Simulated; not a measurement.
Input:

Input:
```yaml
crystal:
  lattice:
    - [4.0955388185, 0.0, 0.0]
    - [-2.0477694093, 3.546840659, 0.0]
    - [0.0, 0.0, 6.760350812]
  atoms:
    - { symbol: Mg, position: [0.0, 0.0, 0.0] }
    - { symbol: Al, position: [0.6666666667, 0.3333333333, 0.367652038] }
    - { symbol: Al, position: [0.3333333333, 0.6666666667, 0.632347962] }
    - { symbol: Ge, position: [0.6666666667, 0.3333333333, 0.7571757969] }
    - { symbol: Ge, position: [0.3333333333, 0.6666666667, 0.2428242031] }
kpoints:
  mp_grid: { grid: [12, 12, 6] }
hamiltonian:
  xc: r2scan
  pseudopotentials: { kind: paw }
scf:
  occupations: { method: gaussian, width: 0.05 }
relax:
  f_tol: 0.01
  max_steps: 60
  cell: { stress_tol: 0.015 }
output: { eigenvalues: true }
```

Output (shortened):

```
Pseudopotential: Mg, paw, valence charge 10
Pseudopotential: Al, paw, valence charge 3
Pseudopotential: Ge, paw, valence charge 14
Functional definition: r2SCAN
Crystal: 5 atoms, lattice volume = 98.202 Å³
Basis set: ecut = 500 eV, 2539 PW (Γ), exchange–correlation on 120×120×200 points (64 copies of the dense FFT grid, shifted against one another)
Bands: 27, of which v1, the nominal top of the filled ones, is band 22 counted from 1 (21 counted from 0)
Symmetry: 12 space group operations
Space group: P-3m1 (ITA 164), of the structure as read, at distance tolerance 4.6e-5 Å
k-points: 100 of 864
SCF iter   1: F=—  HF=-11613.633497 eV  |F-HF|=—  |Δ(HF+E_count)|=         —  Δρ=6.79e-3  dr2=6.46e-2  dr2_τ=1.73e-2  ethr=1.77e-3  ⟨swp⟩=6.7  Hψ=12241  notcnv=0
preconditioner: auto → Kerker (q_TF=auto, 2.387 Å⁻¹)
SCF iter   2: F=—  HF=-11613.696256 eV  |F-HF|=—  |Δ(HF+E_count)|=   6.28e-2  Δρ=3.96e-3  dr2=2.72e-2  dr2_τ=1.07e-4  ethr=1.47e-4  ⟨swp⟩=2.0  Hψ=5711  notcnv=0  defer=90
SCF iter   3: F=—  HF=-11613.693511 eV  |F-HF|=—  |Δ(HF+E_count)|=   2.75e-3  Δρ=2.08e-3  dr2=8.12e-3  dr2_τ=6.22e-5  ethr=6.19e-5  ⟨swp⟩=2.2  Hψ=3429  notcnv=0  defer=90
SCF iter   4: F=—  HF=-11613.692013 eV  |F-HF|=—  |Δ(HF+E_count)|=   1.50e-3  Δρ=4.94e-4  dr2=5.51e-4  dr2_τ=2.90e-6  ethr=1.85e-5  ⟨swp⟩=2.0  Hψ=3792  notcnv=0  defer=90
SCF iter   5: F=—  HF=-11613.692006 eV  |F-HF|=—  |Δ(HF+E_count)|=   7.33e-6  Δρ=2.03e-4  dr2=1.05e-4  dr2_τ=2.84e-7  ethr=1.25e-6  ⟨swp⟩=2.3  Hψ=3626  notcnv=0  defer=90
SCF iter   6: F=—  HF=-11613.691990 eV  |F-HF|=—  |Δ(HF+E_count)|=   1.53e-5  Δρ=5.17e-5  dr2=4.51e-6  dr2_τ=3.39e-8  ethr=2.39e-7  ⟨swp⟩=2.0  Hψ=4713  notcnv=0  defer=90
SCF iter   7: F=—  HF=-11613.691992 eV  |F-HF|=—  |Δ(HF+E_count)|=   1.81e-6  Δρ=9.90e-6  dr2=9.12e-8  dr2_τ=2.25e-9  ethr=2.27e-10  ⟨swp⟩=7.6  Hψ=14334  notcnv=0
SCF iter   8: F=-11613.691992 eV  HF=-11613.691992 eV  |F-HF|=2.72e-9  |Δ(HF+E_count)|=   5.72e-8  Δρ=2.67e-6  dr2=9.58e-9  dr2_τ=4.74e-11  ethr=2.07e-10  ⟨swp⟩=2.0  Hψ=9708  notcnv=0
SCF 1 converged in 8 iterations: F = -11613.691992 eV  dr2 = 9.58e-9
relax step   1: F+E_penalty+E_count = -11613.69199208 eV  Δ(F+E_penalty+E_count) = +0.000e0 eV  max|allowed force component| = 7.738e-3 eV/Å  Δτ_max = 0.0000 Å  P = +0.011 GPa  Ω = 98.202 Å³  (8 SCF iters, dr2 threshold 1.00e-7 eV, accepted)
Crystal: 5 atoms, lattice volume = 98.257 Å³
iter 1 solved again at ethr=1.13e-7 eV; its pass at ethr=3.10e-3 eV (dr2=4.99e-5 eV) is discarded
SCF iter   1: F=—  HF=-11613.692004 eV  |F-HF|=—  |Δ(HF+E_count)|=         —  Δρ=1.57e-4  dr2=4.94e-5  dr2_τ=2.16e-5  ethr=1.13e-7  ⟨swp⟩=2.0  Hψ=13778  notcnv=0
preconditioner: auto → Resta (q_TF=auto, 2.386 Å⁻¹)
SCF iter   2: F=—  HF=-11613.692041 eV  |F-HF|=—  |Δ(HF+E_count)|=   3.73e-5  Δρ=9.49e-5  dr2=1.01e-5  dr2_τ=8.96e-8  ethr=1.12e-7  ⟨swp⟩=2.0  Hψ=3417  notcnv=0
SCF iter   3: F=—  HF=-11613.692040 eV  |F-HF|=—  |Δ(HF+E_count)|=   1.48e-6  Δρ=2.33e-5  dr2=6.74e-7  dr2_τ=4.73e-9  ethr=2.29e-8  ⟨swp⟩=2.0  Hψ=3158  notcnv=0
SCF iter   4: F=-11613.692040 eV  HF=-11613.692040 eV  |F-HF|=1.56e-8  |Δ(HF+E_count)|=   2.37e-7  Δρ=4.09e-6  dr2=2.19e-8  dr2_τ=2.34e-10  ethr=6.10e-11  ⟨swp⟩=3.3  Hψ=12057  notcnv=0
SCF 2 converged in 4 iterations: F = -11613.692040 eV  dr2 = 2.19e-8
relax step   2: F+E_penalty+E_count = -11613.69204016 eV  Δ(F+E_penalty+E_count) = -4.808e-5 eV  max|allowed force component| = 4.959e-3 eV/Å  Δτ_max = 0.0031 Å  P = +0.005 GPa  Ω = 98.257 Å³  energy of the carried Pulay correction = -1.007e-5 eV  (4 SCF …
Crystal: 5 atoms, lattice volume = 98.239 Å³
iter 1 solved again at ethr=1.05e-8 eV; its pass at ethr=3.10e-3 eV (dr2=4.63e-6 eV) is discarded
SCF iter   1: F=—  HF=-11613.692049 eV  |F-HF|=—  |Δ(HF+E_count)|=         —  Δρ=5.51e-5  dr2=4.60e-6  dr2_τ=4.45e-6  ethr=1.05e-8  ⟨swp⟩=2.0  Hψ=13792  notcnv=0
preconditioner: auto → Resta (q_TF=auto, 2.386 Å⁻¹)
SCF iter   2: F=—  HF=-11613.692055 eV  |F-HF|=—  |Δ(HF+E_count)|=   5.61e-6  Δρ=3.25e-5  dr2=8.80e-7  dr2_τ=9.97e-9  ethr=1.05e-8  ⟨swp⟩=2.0  Hψ=3501  notcnv=0
SCF iter   3: F=—  HF=-11613.692055 eV  |F-HF|=—  |Δ(HF+E_count)|=   4.88e-7  Δρ=6.45e-6  dr2=4.43e-8  dr2_τ=4.45e-10  ethr=2.00e-9  ⟨swp⟩=2.0  Hψ=3121  notcnv=0
SCF iter   4: F=-11613.692055 eV  HF=-11613.692055 eV  |F-HF|=5.35e-10  |Δ(HF+E_count)|=   9.90e-9  Δρ=1.23e-6  dr2=1.83e-9  dr2_τ=2.16e-11  ethr=4.93e-12  ⟨swp⟩=3.1  Hψ=11936  notcnv=0
SCF 3 converged in 4 iterations: F = -11613.692055 eV  dr2 = 1.83e-9
relax step   3: F+E_penalty+E_count = -11613.69205451 eV  Δ(F+E_penalty+E_count) = -1.435e-5 eV  max|allowed force component| = 1.441e-3 eV/Å  Δτ_max = 0.0007 Å  P = +0.005 GPa  Ω = 98.239 Å³  energy of the carried Pulay correction = -6.871e-6 eV  (4 SCF …
Crystal: 5 atoms, lattice volume = 98.239 Å³
iter 1 solved again at ethr=5.95e-8 eV; its pass at ethr=3.10e-3 eV (dr2=2.62e-5 eV) is discarded
SCF iter   1: F=—  HF=-11613.692060 eV  |F-HF|=—  |Δ(HF+E_count)|=         —  Δρ=9.02e-6  dr2=3.04e-9  dr2_τ=9.30e-10  ethr=5.95e-8  ⟨swp⟩=3.2  Hψ=19724  notcnv=0
preconditioner: auto → Resta (q_TF=auto, 2.386 Å⁻¹)
SCF iter   2: F=—  HF=-11613.692061 eV  |F-HF|=—  |Δ(HF+E_count)|=   8.14e-7  Δρ=4.58e-6  dr2=1.17e-9  dr2_τ=2.23e-9  ethr=6.90e-12  ⟨swp⟩=3.1  Hψ=5956  notcnv=0
SCF iter   3: F=—  HF=-11613.692061 eV  |F-HF|=—  |Δ(HF+E_count)|=   2.77e-7  Δρ=3.19e-7  dr2=1.11e-10  dr2_τ=1.59e-12  ethr=2.65e-12  ⟨swp⟩=2.0  Hψ=4807  notcnv=0
SCF iter   4: F=—  HF=-11613.692061 eV  |F-HF|=—  |Δ(HF+E_count)|=  6.00e-10  Δρ=2.71e-7  dr2=2.55e-11  dr2_τ=5.97e-12  ethr=1.00e-12  ⟨swp⟩=2.3  Hψ=4210  notcnv=0
SCF iter   5: F=-11613.692061 eV  HF=-11613.692061 eV  |F-HF|=1.46e-11  |Δ(HF+E_count)|=  6.98e-10  Δρ=5.12e-8  dr2=2.09e-12  dr2_τ=1.46e-13  ethr=1.00e-12  ⟨swp⟩=4.2  Hψ=12047  notcnv=0
SCF 4 converged in 5 iterations: F = -11613.692061 eV  dr2 = 2.09e-12
relax step   4: F+E_penalty+E_count = -11613.69206142 eV  Δ(F+E_penalty+E_count) = -6.910e-6 eV  max|allowed force component| = 1.440e-3 eV/Å  Δτ_max = 0.0000 Å  P = +0.005 GPa  Ω = 98.239 Å³  stress off target by 6.55e-3 GPa  SCF on the basis re-selected at …
basis re-selected at this cell: Δ(F+E_penalty+E_count) = -6.910e-6 eV, ΔP = +0.000 GPa vs the last step
the relaxation is at rest under the 12 symmetry operations that the run kept from its start: a minimum is not shown …
SCF converged after 5 iterations
Stability not checked: this state was not tested for a lower state beside it, because too few of the mixer's solves of this state at the end of the SCF gave a …
Free energy (F): -11613.692061 eV
Harris-Foulkes:  -11613.692061 eV  (|F-HF|=1.46e-11)
Internal energy: -11613.691308 eV  (E = F + TS)
E sigma→0 (E₀):  -11613.691685 eV
Entropy (-TS):   -0.000753 eV (-0.151 meV/atom)
Fermi energy:    8.191220 eV
--- Per-component energies (eV) ---
  E_band       = -650.294959
  E_kinetic    = 345.896070
  E_local      = -6899.728976  (includes V_loc(G=0)·N_el)
  E_nonlocal   = 954.423016
  E_hartree    = 2938.888312
  E_xc         = -239.957069
  E_vxc        = -238.963705  (∫ρ·V_xc dr)
  E_paw        = -5310.862000  (= ΣΔE_a)
  E_vpaw       = -702.431971  (= ΣTr[D̂ρ^β])
  E_aug_tail   = 0.000029  (compensation charges beyond the density's cutoff)
  E_vtau       = 12.733985  (kinetic-family band-sum trace: ∫τ·v_τ [+ j·A + Jᵃ·Aᵃ] dr)
  E_ewald      = -3400.032735
  E_core_change = -2.317956  (= ΣΔE_core)
  E_smearing   = -0.000753  (= −TS)
  E_closure    =  0.000000  (closes the sum)
  Σ components = -11613.692061   (vs F -11613.692061, Δ=0.00e0)
  [band-id]    e_kinetic+e_local+e_nonlocal+2·e_hartree+e_vxc+e_vpaw+e_augmentation_tail+e_vtau = -650.294928   (vs E_band -650.294959, Δ=3.17e-5)
--- Forces (eV/Å), atoms counted from 1 ---
  atom   1  Mg     0.00000000     0.00000000     0.00000000
  atom   2  Al     0.00000000     0.00000000     0.00118493
  atom   3  Al     0.00000000     0.00000000    -0.00118493
  atom   4  Ge     0.00000000     0.00000000     0.00144000
  atom   5  Ge     0.00000000     0.00000000    -0.00144000
  max |Σ_I F_I| component: 2.31e-17 eV/Å
--- Stress (GPa, compression-positive) ---
        0.006551       0.000000       0.000000
        0.000000       0.006551       0.000000
        0.000000       0.000000       0.000514
  P = ⅓ Tr σ = 0.0045 GPa (0.045 kbar)
--- Band table (eV; the first three rows and the last of 100) ---
  k-point 0: bands = ["-71.8959", "-36.9981", "-36.9902", "-36.9902", "-16.6134", "-16.6132", "-16.6132", "-16.6125", "-16.6106", "-16.6106", "-16.5840", "-16.5840", "-16.5823", "-16.5823", "-4.0887", "-1.9549", "1.4607", "6.6788", "6.6788", "8.1532", …
  k-point 1: bands = ["-71.8959", "-36.9981", "-36.9902", "-36.9902", "-16.6134", "-16.6132", "-16.6132", "-16.6125", "-16.6105", "-16.6105", "-16.5842", "-16.5842", "-16.5822", "-16.5822", "-4.0211", "-2.1750", "1.8575", "6.7271", "6.7271", "7.3272", …
  k-point 2: bands = ["-71.8959", "-36.9981", "-36.9902", "-36.9902", "-16.6132", "-16.6132", "-16.6132", "-16.6126", "-16.6105", "-16.6105", "-16.5844", "-16.5844", "-16.5820", "-16.5820", "-3.8446", "-2.5995", "2.8122", "5.8476", "6.8439", "6.8439", …
  k-point 99: bands = ["-71.8958", "-36.9980", "-36.9910", "-36.9910", "-16.6140", "-16.6140", "-16.6114", "-16.6113", "-16.6073", "-16.6073", "-16.5815", "-16.5815", "-16.5813", "-16.5809", "-1.3178", "-1.3178", "1.8304", "1.8304", "3.1720", "3.6405", …
--- Relaxed structure (3 steps of the walk, 3 accepted, 1 SCFs on fresh bases) ---
  F+E_penalty+E_count = -11613.69206142 eV   max|allowed force component| = 1.440e-3 eV/Å   (the final SCF, on the basis selected at the relaxed cell)
  cell:  # Å, volume = 98.2394 Å³
    - [4.093657198503925, 2.8854458712699624e-11, 1.903624991381644e-19]
    - [-2.0468285992769504, 3.5452111282750076, -1.9036249913816515e-19]
    - [3.142241674810302e-19, -1.814174076781115e-19, 6.769117290230775]
  atoms:
    - { symbol: Mg, position: [0.0, 0.0, 0.0] }
    - { symbol: Al, position: [0.6666666666666667, 0.33333333333333326, 0.36801275291816066] }
    - { symbol: Al, position: [0.3333333333333333, 0.6666666666666666, 0.6319872470818395] }
    - { symbol: Ge, position: [0.6666666666666667, 0.33333333333333326, 0.757099193956105] }
    - { symbol: Ge, position: [0.3333333333333333, 0.6666666666666666, 0.2429008060438951] }
```

Cost: about 100 core-seconds (a rough figure) on shared cores.

The workflow started from a Materials Project entry (that database holds measured and hypothetical structures alike); the Crystallography Open Database copy checked does not list it. Whether it is the stable phase at ambient conditions was not checked. The cell was relaxed with r²SCAN under the symmetry of its start; its stability against distortions is not shown here. Scalar-relativistic: spin–orbit coupling is off unless named, which matters more the heavier the elements.

Potentials: the later of the program's two PAW sets.

The program is a plane-wave DFT code.
